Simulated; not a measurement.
The cell whose phonons are given is a generated cell of Al2Ru: the first start was made by placing the elements on the sites of a structure type, and the end was not matched to a known phase here, so it may be hypothetical.

Phonons of a relaxed structure of Al2Ru by density-functional perturbation theory (low response-accuracy setting, no LO–TO term) at Γ and zone-boundary points with q components 0 or ½ of the primitive reciprocal vectors. The numbers are results of PBEsol (plane waves to 420 eV, PAW, scalar-relativistic), not measurements. Γ-centred k-mesh 12×12×16, Fermi–Dirac smearing 0.05 eV. The values are rounded to 5 cm⁻¹; in metals and narrow-gap cells they move by 10 % and more with mesh and smearing.

```
Al2Ru
1.0
    4.18299     0.00000     0.00000
    0.00000     4.18299     0.00000
    0.00000     0.00000     2.83691
Al Ru
2 1
Direct
  0.50000   0.00000   0.00000
  0.00000   0.50000   0.00000
  0.00000   0.00000   0.50000
```

Space group P4/mmm (No. 123).

| q | wavenumbers (cm⁻¹; i marks imaginary) |
|---|---|
| Γ | 0 (×3), 205, 220 (×2), 240, 390 (×2) |
| X (½, 0, 0) | 85, 90, 180, 195, 220, 220, 225, 385, 385 (equal values here are distinct modes that round alike) |
| M (½, ½, 0) | 100, 145, 210 (×2), 220 (×2), 245, 340, 430 |
| Z (0, 0, ½) | 140 (×2), 180 (×2), 270, 320, 350, 380 (×2) |

No instability shows at these points (nothing beyond 15i cm⁻¹, the threshold used here). Other wavevectors were not sampled, so this does not prove stability.

No spin polarisation in the result.
